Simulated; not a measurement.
Input file for the program:

Input:
```yaml
crystal:
  lattice:
    - [-1.6333466323, 1.6333466323, 1.6333466323]
    - [1.6333466323, -1.6333466323, 1.6333466323]
    - [1.6333466323, 1.6333466323, -1.6333466323]
  atoms:
    - { symbol: Nb, position: [0.0, 0.0, 0.0] }
kpoints:
  mp_grid: { grid: [18, 18, 18] }
basis: { xc_grid: 2 }
hamiltonian:
  xc: pbe
  dispersion: d3bj
  pseudopotentials: { paw: { folder: ./paw }, kind: paw }
scf:
  occupations: { method: gaussian, width: 0.1 }
relax:
  f_tol: 0.01
  max_steps: 60
  cell: { stress_tol: 0.015 }
output: { eigenvalues: true }
```

Output (shortened):

```
Pseudopotential: Nb, paw, valence charge 13
Functional definition: PBE
Crystal: 1 atoms, lattice volume = 17.430 Å³
Basis set: ecut = 420 eV, 321 PW (Γ), exchange–correlation on 40×40×40 points (8 copies of the dense FFT grid, shifted against one another)
Bands: 11, of which v1, the nominal top of the filled ones, is band 7 counted from 1 (6 counted from 0)
Symmetry: 48 space group operations
Space group: Im-3m (ITA 229), of the structure as read, at distance tolerance 2.6e-5 Å
k-points: 195 of 5832
SCF iter   1: F=—  HF=-4553.484466 eV  |F-HF|=—  |Δ(HF+E_count)|=         —  Δρ=7.74e-2  dr2=1.14e0  ethr=3.10e-3  ⟨swp⟩=5.0  Hψ=11629  notcnv=0
preconditioner: auto → none
SCF iter   2: F=—  HF=-4553.069330 eV  |F-HF|=—  |Δ(HF+E_count)|=   4.15e-1  Δρ=2.56e-2  dr2=5.06e-2  ethr=3.10e-3  ⟨swp⟩=2.6  Hψ=5649  notcnv=0  defer=63
SCF iter   3: F=—  HF=-4553.064349 eV  |F-HF|=—  |Δ(HF+E_count)|=   4.98e-3  Δρ=9.67e-3  dr2=5.93e-3  ethr=3.89e-4  ⟨swp⟩=1.7  Hψ=2365  notcnv=0  defer=63
SCF iter   4: F=—  HF=-4553.064504 eV  |F-HF|=—  |Δ(HF+E_count)|=   1.55e-4  Δρ=4.38e-4  dr2=1.00e-5  ethr=4.56e-5  ⟨swp⟩=1.1  Hψ=2202  notcnv=0  defer=63
SCF iter   5: F=—  HF=-4553.064530 eV  |F-HF|=—  |Δ(HF+E_count)|=   2.61e-5  Δρ=7.59e-5  dr2=1.90e-7  ethr=7.69e-8  ⟨swp⟩=2.0  Hψ=3242  notcnv=0  defer=63
SCF iter   6: F=-4553.064530 eV  HF=-4553.064530 eV  |F-HF|=3.09e-9  |Δ(HF+E_count)|=   8.32e-9  Δρ=1.11e-5  dr2=6.86e-9  ethr=7.69e-10  ⟨swp⟩=6.1  Hψ=9415  notcnv=0
SCF 1 converged in 6 iterations: F = -4553.064530 eV  dr2 = 6.86e-9
relax step   1: F+E_penalty+E_count = -4553.06452986 eV  Δ(F+E_penalty+E_count) = +0.000e0 eV  max|allowed force component| = 0.000e0 eV/Å  Δτ_max = 0.0000 Å  P = -0.001 GPa  Ω = 17.430 Å³  (6 SCF iters, dr2 threshold 1.00e-7 eV, accepted)
Crystal: 1 atoms, lattice volume = 17.430 Å³
iter 1 solved again at ethr=1.02e-8 eV; its pass at ethr=3.10e-3 eV (dr2=1.33e-6 eV) is discarded
SCF iter   1: F=—  HF=-4553.064530 eV  |F-HF|=—  |Δ(HF+E_count)|=         —  Δρ=1.11e-5  dr2=6.90e-9  ethr=1.02e-8  ⟨swp⟩=3.1  Hψ=18657  notcnv=0
preconditioner: auto → none
SCF iter   2: F=—  HF=-4553.064530 eV  |F-HF|=—  |Δ(HF+E_count)|=   1.32e-7  Δρ=5.02e-6  dr2=1.18e-9  ethr=5.31e-11  ⟨swp⟩=1.8  Hψ=2459  notcnv=0
SCF iter   3: F=—  HF=-4553.064530 eV  |F-HF|=—  |Δ(HF+E_count)|=  4.37e-10  Δρ=4.24e-7  dr2=1.68e-11  ethr=9.04e-12  ⟨swp⟩=2.0  Hψ=3074  notcnv=0
SCF iter   4: F=-4553.064530 eV  HF=-4553.064530 eV  |F-HF|=9.09e-13  |Δ(HF+E_count)|=  3.64e-12  Δρ=9.63e-8  dr2=3.95e-13  ethr=1.00e-12  ⟨swp⟩=5.0  Hψ=7243  notcnv=0
SCF 2 converged in 4 iterations: F = -4553.064530 eV  dr2 = 3.95e-13
relax step   2: F+E_penalty+E_count = -4553.06452986 eV  Δ(F+E_penalty+E_count) = -5.039e-10 eV  max|allowed force component| = 0.000e0 eV/Å  Δτ_max = 0.0000 Å  P = -0.001 GPa  Ω = 17.430 Å³  stress off target by 1.21e-3 GPa  SCF on the basis re-selected at …
basis re-selected at this cell: Δ(F+E_penalty+E_count) = -5.039e-10 eV, ΔP =  0.000 GPa vs the last step
SCF converged after 4 iterations
Stability not checked: this state was not tested for a lower state beside it, because too few of the mixer's solves of this state at the end of the SCF gave a …
Free energy (F): -4553.064530 eV
Harris-Foulkes:  -4553.064530 eV  (|F-HF|=9.09e-13)
Internal energy: -4553.056702 eV  (E = F + TS)
E sigma→0 (E₀):  -4553.060616 eV
Entropy (-TS):   -0.007828 eV (-7.828 meV/atom)
Fermi energy:    18.471748 eV
--- Per-component energies (eV) ---
  E_band       = -58.060734
  E_kinetic    = 374.951410
  E_local      = -627.612340  (includes V_loc(G=0)·N_el)
  E_nonlocal   = 95.100095
  E_hartree    = 209.532751
  E_xc         = -166.373718
  E_vxc        = -201.524510  (∫ρ·V_xc dr)
  E_paw        = -3082.360348  (= ΣΔE_a)
  E_vpaw       = -118.040932  (= ΣTr[D̂ρ^β])
  E_aug_tail   = 0.000042  (compensation charges beyond the density's cutoff)
  E_ewald      = -1355.532914
  E_disp       = -0.761680  (pairwise vdW)
  E_smearing   = -0.007828  (= −TS)
  E_closure    = 0.000000  (closes the sum)
  Σ components = -4553.064530   (vs F -4553.064530, Δ=0.00e0)
  [band-id]    e_kinetic+e_local+e_nonlocal+2·e_hartree+e_vxc+e_vpaw+e_augmentation_tail = -58.060734   (vs E_band -58.060734, Δ=-4.92e-8)
--- Forces (eV/Å), atoms counted from 1 ---
  atom   1  Nb     0.00000000     0.00000000     0.00000000
  max |Σ_I F_I| component: 0.0 eV/Å
--- Stress (GPa, compression-positive) ---
       -0.001207       0.000000       0.000000
        0.000000      -0.001207       0.000000
        0.000000       0.000000      -0.001207
  P = ⅓ Tr σ = -0.0012 GPa (-0.012 kbar)
--- Band table (eV; the first three rows and the last of 195) ---
  k-point 0: bands = ["-35.8208", "-11.0555", "-11.0555", "-11.0555", "12.5177", "18.8315", "18.8315", "18.8315", "21.8512", "21.8512", "32.7034"]
  k-point 1: bands = ["-35.8125", "-11.1047", "-11.0703", "-11.0559", "12.6505", "18.7482", "18.8126", "18.9592", "21.7187", "21.8508", "32.8153"]
  k-point 2: bands = ["-35.7886", "-11.2450", "-11.1128", "-11.0572", "13.0300", "18.5182", "18.7321", "19.3374", "21.4374", "21.8568", "33.0954"]
  k-point 194: bands = ["-35.3436", "-12.0794", "-12.0794", "-12.0794", "14.5593", "14.5593", "24.3118", "24.3118", "24.3118", "27.8357", "27.8357"]
--- Relaxed structure (1 steps of the walk, 1 accepted, 1 SCFs on fresh bases) ---
  F+E_penalty+E_count = -4553.06452986 eV   max|allowed force component| = 0.000e0 eV/Å   (the final SCF, on the basis selected at the relaxed cell)
  cell:  # Å, volume = 17.4299 Å³
    - [-1.6333466323, 1.6333466323, 1.6333466323]
    - [1.6333466323, -1.6333466323, 1.6333466323]
    - [1.6333466323, 1.6333466323, -1.6333466323]
  atoms:
    - { symbol: Nb, position: [0.0, 0.0, 0.0] }
```

Cost: very roughly 6 core-seconds on shared cores.

The cell was relaxed with PBE+D3(BJ) under the symmetry of its start. The run is not spin-polarised. The pairwise dispersion correction was not fitted to metals. Scalar-relativistic: spin–orbit coupling is off unless named, which matters more the heavier the elements.

Potentials: the earlier of the program's two PAW sets.

The program is a plane-wave DFT code.
